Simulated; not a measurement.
SIFSIX-3-Ni, Ni(pyrazine)$_{2}$(SiF$_{6}$), with one CO$_{2}$ a cell (C$_{9}$H$_{8}$F$_{6}$N$_{4}$NiO$_{2}$Si):
```yaml
crystal:
  lattice:
    - [6.95845, 0.00000, 0.00000]
    - [0.00000, 6.95845, 0.00000]
    - [0.00000, 0.00000, 7.70089]
  atoms:
    - { symbol: Ni, position: [0.00000, 0.00000, 0.00000] }
    - { symbol: Si, position: [0.00000, 0.00000, 0.50000] }
    - { symbol: F, position: [0.00000, 0.00000, 0.26968] }
    - { symbol: F, position: [0.00000, 0.00000, 0.73032] }
    - { symbol: F, position: [0.17173, 0.17173, 0.50000] }
    - { symbol: F, position: [0.17173, 0.82827, 0.50000] }
    - { symbol: F, position: [0.82827, 0.17173, 0.50000] }
    - { symbol: F, position: [0.82827, 0.82827, 0.50000] }
    - { symbol: N, position: [0.70046, 0.00000, 0.00000] }
    - { symbol: N, position: [0.29954, 0.00000, 0.00000] }
    - { symbol: C, position: [0.59986, 0.00000, 0.14905] }
    - { symbol: H, position: [0.67877, 0.00000, 0.27076] }
    - { symbol: C, position: [0.59986, 0.00000, 0.85095] }
    - { symbol: H, position: [0.67877, 0.00000, 0.72924] }
    - { symbol: C, position: [0.40014, 0.00000, 0.14905] }
    - { symbol: H, position: [0.32123, 0.00000, 0.27076] }
    - { symbol: C, position: [0.40014, 0.00000, 0.85095] }
    - { symbol: H, position: [0.32123, 0.00000, 0.72924] }
    - { symbol: N, position: [0.00000, 0.70046, 0.00000] }
    - { symbol: N, position: [0.00000, 0.29954, 0.00000] }
    - { symbol: C, position: [0.00000, 0.59986, 0.14905] }
    - { symbol: H, position: [0.00000, 0.67877, 0.27076] }
    - { symbol: C, position: [0.00000, 0.59986, 0.85095] }
    - { symbol: H, position: [0.00000, 0.67877, 0.72924] }
    - { symbol: C, position: [0.00000, 0.40014, 0.14905] }
    - { symbol: H, position: [0.00000, 0.32123, 0.27076] }
    - { symbol: C, position: [0.00000, 0.40014, 0.85095] }
    - { symbol: H, position: [0.00000, 0.32123, 0.72924] }
    - { symbol: C, position: [0.50000, 0.50000, 0.50000] }
    - { symbol: O, position: [0.50000, 0.50000, 0.65195] }
    - { symbol: O, position: [0.50000, 0.50000, 0.34805] }
```
The run is spin-polarised; directions of the spins, atom by atom: ↑ 0 0 0 0 0 0 0 0 0 0 0 0 0 0 0 0 0 0 0 0 0 0 0 0 0 0 0 0 0 0.

Relaxed with PBE+D3(BJ). Special points in fractions of this cell's reciprocal vectors: Γ (0.000, 0.000, 0.000); X (0.000, 0.500, 0.000); M (0.500, 0.500, 0.000); Z (0.000, 0.000, 0.500); R (0.000, 0.500, 0.500); A (0.500, 0.500, 0.500).

Problem. List the band energies nearest the valence-band maximum at these points for DFT-PBE+D3(BJ) with PAW potentials.

Solution. In eV from the valence-band maximum; about four levels below and three above (degenerate sets whole), none deeper than 8.9 eV; points with the same levels are listed once.

| k | below | above |
|---|---|---|
| Γ ↑ | -2.02 -2.02 -1.97 -1.57 0.00 | 1.55 1.55 2.44 |
| X ↑ | -2.03 -2.03 -1.74 -0.28 | 1.55 1.68 2.84 2.84 |
| M ↑ | -2.04 -2.04 -1.84 -0.62 | 1.39 1.97 2.84 2.84 |
| Z ↑ | -2.06 -2.06 -1.97 -1.62 -0.03 | 1.58 1.58 2.38 |
| R ↑ | -2.10 -2.07 -1.75 -0.28 | 1.57 1.70 2.81 |
| A ↑ | -2.10 -2.10 -1.81 -0.62 | 1.43 1.97 2.82 2.82 |
| Γ ↓ | -2.41 -2.41 -2.41 -1.19 -1.19 -1.03 | 0.90 1.60 1.60 |
| X ↓ | -2.40 -1.22 -1.20 -1.19 | 0.86 1.60 1.65 |
| M ↓ | -2.31 -2.31 -1.50 -1.20 -1.20 | 0.82 1.54 1.55 |
| Z ↓ | -2.41 -1.20 -1.20 -1.03 | 0.89 1.63 1.63 |
| R ↓ | -2.36 -1.22 -1.22 -1.21 | 0.86 1.62 1.65 |
| A ↓ | -2.24 -1.49 -1.22 -1.22 | 0.83 1.55 1.59 |

Space group P4/mmm. The cell is a constructed model of the CO$_{2}$-loaded framework; neither database checked (COD, Materials Project) lists it. Its standing as an ambient phase is unchecked. The PBE+D3(BJ) relaxation kept the symmetry of its start; whether a distortion lowers the energy is not shown. Magnetic state: ferromagnetic, the only order run, not a proven ground state. The cell computed holds one magnetic atom, so no antiferromagnetic order was within reach. No Hubbard U is applied.

Potentials: the later of the program's two PAW sets.
